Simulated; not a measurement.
Consider the following.

TaSi₂:
```xyz
9
Lattice="4.8074 0.0000 0.0000 -2.4037 4.1634 0.0000 0.0000 0.0000 6.5956" Properties=species:S:1:pos:R:3 pbc="T T T"
Ta    -1.2019     2.0817     2.1985
Ta     2.4037     0.0000     0.0000
Ta     1.2019     2.0817     4.3971
Si     2.4037     2.8414     0.0000
Si    -1.2589     3.5024     4.3971
Si     1.1448     0.6610     2.1985
Si     0.0000     1.3219     0.0000
Si     3.6626     0.6610     4.3971
Si     1.2589     3.5024     2.1985
```

This is the PBE-relaxed structure.

**Question.** All from PBE (plane waves, PAW), unless another level is named. Predict the electronic character.

**Answer.** metallic (no gap).

**Question.** What about the density of states at the Fermi level?

**Answer.** 0.37 states/eV per atom (mean over ±0.08 eV).

**Question.** And the formation energy from the elements (no fitted shifts)?

**Answer.** -0.48 eV/atom.

Space group P6_422. The first step of the workflow began from a Materials Project structure, measured or hypothetical; the Crystallography Open Database files this formula in space group No. 181, but the cells were not matched. Its standing as an ambient phase is unchecked. The PBE relaxation kept the symmetry of its start; its stability against distortions is not shown here. The run is not spin-polarised. The references are the lowest solids computed at this level, not always the standard phases. Spin–orbit coupling is left out wherever it is not named.

Potentials: the earlier of the program's two PAW sets.
